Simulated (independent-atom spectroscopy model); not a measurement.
# Neutron scattering length density of Sr₂TaNO₃

Material: Sr₂TaNO₃, density 6.6 g/cm³ (from a DFT-relaxed cell). Computed from tabulated neutron scattering lengths and cross sections; absorption goes as the wavelength, and magnetic scattering is left out.

Wavelength 0.5 Å.

- Scattering length density: 4.54 × 10⁻⁶ Å⁻²
- Critical q: 0.0151 Å⁻¹
- Absorption coefficient: 0.0662 cm⁻¹
- Incoherent coefficient: 0.00599 cm⁻¹
- N × coherent cross section (no crystal structure): 0.400 cm⁻¹
- 1/e length, absorption and incoherent: 138 mm
- X-ray scattering length density at Cu Kα (rₑNΣf₁, Henke): 46.6 × 10⁻⁶ Å⁻²
